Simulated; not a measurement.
How far is this HfIn4SiO6 from the hull?

Method: DFT PBE, scalar-relativistic, plane waves, PAW. All cells share a 420 eV cutoff and Γ-centred k meshes spaced about 0.3 Å⁻¹ or finer (0.25 for metals, 2π included). No spin polarisation.

Formation energies are uncorrected and refer to the elements' standard structures at the same level (O₂ as a molecule).

All energies are static (0 K, no zero-point motion). Weakly bound directions are ill-defined at this level, which has no dispersion term (HfIn4SiO6 C2/m). These runs have no spin–orbit coupling, which can matter for Hf.

The competitors are the elements and 14 reference phases of this chemical system (from databases or known types, among them Hf2Si, Hf3Si2, Hf5Si3, HfO2, HfSi, HfSi2, HfSiO4, In2O3), relaxed at the same level; some compounds that the part of the Crystallography Open Database at hand lists (SiO3) aren't among them, so the margin is a lower bound.

The candidate was reached from: In/Si ordered on a cell of Na5OsO6.

```cif
data_structure
_symmetry_space_group_name_H-M 'C2/m'
_symmetry_Int_Tables_number 12
_cell_length_a 4.8284
_cell_length_b 16.2590
_cell_length_c 4.8329
_cell_angle_alpha 90.000
_cell_angle_beta 101.891
_cell_angle_gamma 90.000
_cell_volume 371.27
loop_
_atom_site_label
_atom_site_type_symbol
_atom_site_symmetry_multiplicity
_atom_site_Wyckoff_symbol
_atom_site_fract_x
_atom_site_fract_y
_atom_site_fract_z
_atom_site_occupancy
Hf1 Hf 2 a 0.00000 0.00000 0.00000 1
In1 In 4 g 0.50000 0.83679 0.00000 1
In2 In 4 h 0.00000 0.83803 0.50000 1
Si1 Si 2 d 0.50000 0.00000 0.50000 1
O1 O 4 i 0.73033 0.00000 0.27051 1
O2 O 8 j 0.77635 0.58060 0.27609 1
```

The lowest competing mixture at this composition:

| phase | space group | source | share of atoms | ΔE_f (eV/atom) |
| --- | --- | --- | --- | --- |
| In | - | element | 0.2222 | -0.0017 |
| In2O3 | Ia-3 (No. 206) | Materials Project | 0.2778 | -1.556 |
| HfSiO4 | I4_1/amd (No. 141) | COD | 0.5000 | -3.138 |

The lowest database cell of In (-0.0017) lies slightly below the reference, hence the non-zero entry.

Question: What are the hull's energy here, the candidate's formation energy and its margin?

Answer: The hull lies at -2.002 eV/atom, the weighted sum of the last column. The candidate has -1.790 eV/atom, which is at least 0.21 eV/atom above it. The candidate matches no cell in the subsets of the Crystallography Open Database and the Materials Project at hand. A phase this far over the hull is unlikely to be made.
